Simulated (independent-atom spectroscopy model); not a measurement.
Simulated ion backscattering from a thin film (Rutherford cross sections with L'Ecuyer screening, mean atomic weights, no energy loss or resonances); ideal resolution, and atoms about as light as the ion give no peak. Conditions: 2 MeV ⁴He ions, scattering angle 160°.

Task: Which composition gives this spectrum?

| energy (keV) | relative intensity |
| --- | --- |
| 1797 | 20.0 |
| 1848 | 100.0 |

In this model the signal per atom, relative to the largest, is 0.599 for the peak at 1797, 1.00 for the peak at 1848.

A. Pm₂Au₃
B. Pm₃Au
C. Pm₃Au₂
D. PmAu₃

Result: D. Assignments: 1797 Pm, 1848 Au. Intensity over signal per atom gives Pm 20.0/0.599 ≈ 33, Au 100.0/1.00 ≈ 100, in the ratio 1 : 3.
